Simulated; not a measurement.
TaAg:
```yaml
crystal:
  lattice:
    - [1.33873, -5.65717, 0.00000]
    - [1.33873, 5.65717, 0.00000]
    - [0.00000, 0.00000, 4.50058]
  atoms:
    - { symbol: Ta, position: [0.68059, 0.31941, 0.25000] }
    - { symbol: Ag, position: [0.93587, 0.06413, 0.25000] }
    - { symbol: Ta, position: [0.31941, 0.68059, 0.75000] }
    - { symbol: Ag, position: [0.06413, 0.93587, 0.75000] }
```

Relaxed with PBEsol. Special points in fractions of this cell's reciprocal vectors: Γ (0.000, 0.000, 0.000); Y (-0.500, 0.500, 0.000); C0 (-0.264, 0.736, 0.000); Σ0 (0.264, 0.264, 0.000); Z (0.000, 0.000, 0.500); A0 (0.264, 0.264, 0.500); E0 (-0.264, 0.736, 0.500); T (-0.500, 0.500, 0.500); S (0.000, 0.500, 0.000); R (0.000, 0.500, 0.500).

### Question
List the band energies nearest the Fermi level at these points for plane-wave PAW PBEsol.

### Answer
In eV from the Fermi level; about four levels below and three above (degenerate sets whole), none deeper than 8.9 eV; points with the same levels are listed once.

```
k                     below                above
--  -----------------------  -------------------
Γ   -2.66 -2.62 -1.19 -0.75       0.70 1.93 2.49
Y   -1.95 -1.28 -1.13 -0.82       1.83 3.59 4.07
C0  -2.08 -1.66 -1.02 -0.25       0.10 1.43 1.95
Z   -0.45 -0.45 -0.26 -0.26  2.65 2.65 3.46 3.46
A0  -2.17 -2.17 -1.63 -1.63  0.06 0.06 1.40 1.40
T   -3.12 -3.12 -1.41 -1.41  0.02 0.02 3.04 3.04
S   -2.09 -1.92 -0.98 -0.40       0.27 1.35 1.92
R   -2.13 -2.13 -1.54 -1.54  0.10 0.10 1.10 1.10
```

Space group Cmcm. The start of the workflow was typed in or built on a structure type; neither database checked (COD, Materials Project) lists it. Its standing as an ambient phase is unchecked. The cell was relaxed with PBEsol under the symmetry of its start; whether a distortion lowers the energy is not shown. The run is not spin-polarised. Its formation energy is positive at this level, so the cell may be metastable or incomplete. Spin–orbit coupling is left out wherever it is not named.

Potentials: the earlier of the program's two PAW sets. The files were generated under PBE; for other functionals the program regenerates the frozen cores, and for LDA and PBEsol the local potential too.
